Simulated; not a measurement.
BP in space group P6_3/mmc (No. 194; B on 2c, P on 2d) at seven volumes, r²SCAN+D4 (plane waves, PAW), shape and atoms relaxed at each. One row is withheld.

| V (Å³/atom) | P (GPa) |
|---|---|
| 16.058 | 2.27 |
| 16.588 | 1.37 |
| 17.117 | 0.59 |
| 17.646 | 0.00 |
| 18.176 | -0.44 |
| 18.705 | ? |
| 19.235 | -0.97 |

Fit the shown pressures and predict the withheld one.

Third-order Birch–Murnaghan: P = (3/2)B₀(x^(7/2) − x^(5/2))[1 + (3/4)(B′ − 4)(x − 1)] with x = (V₀/V)^(2/3). Least squares on the six rows gives V₀ = 17.662 Å³/atom, B₀ = 16.51 GPa, B′ = 8.17. At V = 18.705, x = 0.9625 and P = -0.75 GPa. The run itself gave -0.74 GPa.

The start of the workflow was typed in or built on a structure type; neither database checked (COD, Materials Project) lists it. It is not the phase usual at ambient conditions (space group No. 216). The r²SCAN+D4 relaxation kept the symmetry of its start; whether a distortion lowers the energy is not shown.

Potentials: the later of the program's two PAW sets.
